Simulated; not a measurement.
**K3GaBr6: zone-centre modes**

These are results of an electronic-structure code, DFT PBE, scalar-relativistic, plane waves, PAW, not measurements. Settings: plane waves to 420 eV, k-mesh 4×4×4 (Γ-centred), Gaussian smearing 0.05 eV. No spin polarisation.

Reference structure (relaxed at this level; it needn't be the usual structure):

```
K Ga Br
1.0
     0.00000    5.66966    5.66966
     5.66966    0.00000    5.66966
     5.66966    5.66966    0.00000
K Ga Br
3 1 6
Direct
  0.75000 0.75000 0.75000
  0.25000 0.25000 0.25000
  0.50000 0.50000 0.50000
  0.00000 0.00000 0.00000
  0.77420 0.22580 0.22580
  0.22580 0.22580 0.77420
  0.22580 0.77420 0.77420
  0.22580 0.77420 0.22580
  0.77420 0.22580 0.77420
  0.77420 0.77420 0.22580
```

Harmonic modes by finite displacements of 0.02 Å, without the LO–TO term.

Question: At this geometry, is the structure stable against these modes?

Answer: No: 9 modes are unstable, the strongest at 40i cm⁻¹.

Question: List the wavenumbers in cm⁻¹.

Answer: 40i, 40i, 40i, 37i, 37i, 37i, 27i, 27i, 27i, 0, 0, 0, 47, 47, 47, 88, 88, 88, 88, 88, 88, 114, 114, 155, 155, 155, 176, 179, 179, 179.

Cost: 1 run of about 2.5 core-minutes, on Arm Neoverse V1 (shared hosts).